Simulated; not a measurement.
HfGe2N4:
```yaml
crystal:
  lattice:
    - [3.13334, 0.00000, 0.00000]
    - [-1.56667, 2.71355, 0.00000]
    - [0.00000, 0.00000, 41.00000]
  atoms:
    - { symbol: N, position: [0.33333, 0.66667, 0.41288] }
    - { symbol: Ge, position: [0.66667, 0.33333, 0.42630] }
    - { symbol: N, position: [0.66667, 0.33333, 0.47156] }
    - { symbol: Hf, position: [0.00000, 0.00000, 0.50000] }
    - { symbol: N, position: [0.33333, 0.66667, 0.52844] }
    - { symbol: Ge, position: [0.33333, 0.66667, 0.57370] }
    - { symbol: N, position: [0.66667, 0.33333, 0.58712] }
```
The layer is periodic in x and y and isolated along z.

Relaxed with r²SCAN+D4. Independent particles, no excitons; A = (ω/c) L ε₂ for a thin sheet at normal incidence, 0.1 eV broadening.

Task: Tabulate the unnamed absorbance from the program at the r²SCAN+D4 level (PAW).

Result: 

| E (eV) | A xx (%) |
|---|---|
| 0.2 | 0.0 |
| 0.4 | 0.0 |
| 0.6 | 0.0 |
| 0.8 | 0.0 |
| 1.0 | 0.0 |
| 1.2 | 0.0 |
| 1.4 | 0.0 |
| 1.6 | 0.0 |
| 1.8 | 0.0 |
| 2.0 | 0.2 |
| 2.2 | 0.2 |
| 2.4 | 1.4 |
| 2.6 | 3.7 |
| 2.8 | 3.4 |
| 3.0 | 3.2 |
| 3.2 | 3.2 |
| 3.4 | 3.6 |
| 3.6 | 4.1 |
| 3.8 | 4.7 |
| 4.0 | 4.1 |
| 4.2 | 4.5 |
| 4.4 | 11.1 |
| 4.6 | 10.4 |
| 4.8 | 12.8 |
| 5.0 | 12.9 |
| 5.2 | 14.9 |
| 5.4 | 15.9 |
| 5.6 | 14.1 |
| 5.8 | 19.7 |
| 6.0 | 29.6 |
| 6.2 | 21.4 |
| 6.4 | 18.9 |
| 6.6 | 16.7 |
| 6.8 | 15.8 |
| 7.0 | 13.7 |
| 7.2 | 17.4 |
| 7.4 | 18.5 |
| 7.6 | 21.7 |
| 7.8 | 28.1 |
| 8.0 | 39.3 |

Space group P-3m1 (MA2Z4 (octahedral core, outer Z over the far inner Z)-type). The layer was typed in or built on a layer type; whether it exists free-standing was not checked. The cell was relaxed with r²SCAN+D4 under the symmetry of its start; whether a distortion lowers the energy is not shown. The run is not spin-polarised. Spin–orbit coupling is left out wherever it is not named.

Potentials: the later of the program's two PAW sets.
